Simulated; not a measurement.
NaCl (rock salt, Fm-3m) under volume change, PBE in a plane-wave PAW code, scaled uniformly.

| V (Å³/atom) | E − E(relaxed) (meV/atom) | P (GPa) | gap on the k-mesh (eV) |
|---|---|---|---|
| 21.022 | 16.5 | 2.77 | 5.37 |
| 21.715 | 6.9 | 1.69 | 5.24 |
| 22.408 | 1.6 | 0.77 | 5.11 |
| 23.101 | 0.0 | 0.00 | 5.00 |
| 23.794 | 1.5 | -0.65 | 4.89 |
| 24.487 | 5.5 | -1.20 | 4.79 |
| 25.180 | 11.7 | -1.67 | 4.69 |

**Question.** What does a third-order Birch–Murnaghan fit give for V₀, B₀ and B′?

**Answer.** V₀ = 23.10 Å³/atom, B₀ = 23.6 GPa, B′ = 4.6.

**Question.** How does the gap respond to pressure near equilibrium?

**Answer.** dE_g/d ln V ≈ -3.7 eV, so dE_g/dP = −(dE_g/d ln V)/B₀ ≈ 160 meV/GPa (for the gap sampled on this mesh).

The cell was relaxed with PBE under the symmetry of its start.

Potentials: the earlier of the program's two PAW sets.
